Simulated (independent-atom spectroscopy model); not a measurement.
Calculated: specular X-ray reflectivity by Parratt recursion with Névot-Croce roughness and Henke factors; no beam divergence or background; θ is the grazing angle of incidence, not 2θ. Photon energy 8047.8 eV (λ = 1.5406 Å).

Q: A film of Ta lies on Si (density 2.33 g/cm³, roughness 0.51 nm). What thickness, density and surface roughness give this curve?

| θ (°) | log₁₀ R |
| --- | --- |
| 0.09 | -0.01 |
| 0.13 | -0.02 |
| 0.17 | -0.03 |
| 0.21 | -0.03 |
| 0.25 | -0.04 |
| 0.29 | -0.05 |
| 0.33 | -0.06 |
| 0.37 | -0.08 |
| 0.41 | -0.11 |
| 0.45 | -0.16 |
| 0.49 | -0.31 |
| 0.53 | -0.87 |
| 0.57 | -0.80 |
| 0.61 | -1.33 |
| 0.65 | -1.54 |
| 0.69 | -1.27 |
| 0.73 | -1.60 |
| 0.77 | -2.41 |
| 0.81 | -1.84 |
| 0.85 | -1.73 |
| 0.89 | -2.12 |
| 0.93 | -2.95 |
| 0.97 | -2.31 |
| 1.01 | -2.12 |
| 1.05 | -2.38 |
| 1.09 | -3.20 |
| 1.13 | -2.90 |
| 1.17 | -2.50 |
| 1.21 | -2.58 |
| 1.25 | -3.10 |
| 1.29 | -3.68 |
| 1.33 | -2.99 |
| 1.37 | -2.83 |
| 1.41 | -3.08 |
| 1.45 | -3.85 |
| 1.49 | -3.68 |
| 1.53 | -3.21 |
| 1.57 | -3.20 |
| 1.61 | -3.59 |
| 1.65 | -4.41 |
| 1.69 | -3.78 |
| 1.73 | -3.49 |
| 1.77 | -3.59 |
| 1.81 | -4.10 |
| 1.85 | -4.62 |
| 1.89 | -3.97 |
| 1.93 | -3.79 |
| 1.97 | -3.98 |
| 2.01 | -4.61 |
| 2.05 | -4.74 |

A: The curve was made with thickness 22.4 nm, density 15.4 g/cm³ and roughness 0.44 nm. In a fit the fringe spacing fixes the thickness, the fringe contrast, and the critical angle where the film's is the higher one, the density, and the decay at high angle the roughness. Three successive clear minima on this grid, from 1.45° to 1.85°, give λ/(2Δsin θ) ≈ 22 nm without a refraction correction.
